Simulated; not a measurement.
Al (fcc (Cu type)), relaxed and computed with several functionals (plane waves, PAW).

```
functional  a (Å)  B₀ by P(V) fit (GPa)  K_Hill (GPa)  G_Hill (GPa)  Θ_D (K)
----------  -----  --------------------  ------------  ------------  -------
r²SCAN      3.992                  91.7          92.7          41.8      509
PBEsol      4.014                  82.4          82.4          32.7      453
PBE         4.040                  77.8          78.0          32.7      454
LDA         3.984                  83.0          83.9          32.6      451
PBE+D3(BJ)  3.982                  85.4          86.7          36.8      478
r²SCAN+D4   3.976                  94.9          95.8          44.3      524
```

All cells were relaxed under the symmetry of their starts (and spin orders); stability against distortions was not tested throughout.

Potentials: the later of the program's two PAW sets.

The program is a plane-wave DFT code.
